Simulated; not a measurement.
The relaxed structure here is a generated cell of BAs: the first start was made by placing the elements on the sites of a structure type, and the end was not matched to a known phase here, so it may be hypothetical. Known forms of BAs include space group No. 216.

The end point of a relaxation of BAs. Space group I4/mcm (No. 140). All values below come from PBEsol (plane waves to 420 eV, PAW, scalar-relativistic).

Space group I4/mcm (No. 140); a = 6.0121 Å, b = 6.0121 Å, c = 5.8064 Å, α = 90.00°, β = 90.00°, γ = 90.00°

```csv
atom,site,symmetry,x,y,z
B,4a,422,0.0000,0.0000,0.2500
B,4b,-42m,0.0000,0.5000,0.2500
As,8h,m.2m,0.1779,0.3221,0.0000
```
(The calculation used a cell of 8 atoms; values per cell refer to that cell.)

```yaml
volume_per_atom: 13.12 Å³
density: 5.43 g/cm³
band_gap: zero (metallic)
Density of states at the Fermi level: about 0.34 states/eV/atom (0.05 eV Fermi–Dirac broadening, 11×11×11 k-mesh)
shortest_distances: As–B 2.10 Å; B–B 2.90 Å; As–As 3.03 Å
k-mesh: 11×11×11
```

Band energies at high-symmetry points (eV from the Fermi level; labels of this space group; no spin-orbit coupling), from −5 eV up to 3.1 eV:

```csv
point,energies
Γ,-1.29 -0.56 -0.27 -0.27 1.69
X,-4.25 -3.46 -2.22 -1.66 -1.24 -0.52 -0.39 -0.28 0.10 0.74 0.74 2.75 2.75
M,-4.79 -4.05 -3.09 -2.96 -2.96 -2.81 -2.81 -2.28 0.69 0.69 1.90 1.90 2.18 2.30 2.68
Z,-4.81 -4.10 -3.16 -3.16 -3.04 -2.61 -2.61 -2.26 0.70 0.70 1.88 1.88 2.18 2.27 2.67
Z0,-4.81 -4.10 -3.16 -3.16 -3.04 -2.61 -2.61 -2.26 0.70 0.70 1.88 1.88 2.18 2.27 2.67
P,-4.13 -4.13 -3.20 -3.20 -3.11 -3.11 -2.48 -2.48 1.20 1.20 2.23 2.23
N,-4.76 -4.76 -2.43 -2.43 -1.55 -1.55 -1.30 -1.30 0.47 0.47 1.42 1.42 2.31 2.31
```

No spin polarisation in the result.

The run could not lose the symmetry of its start, so the end can be a saddle point.
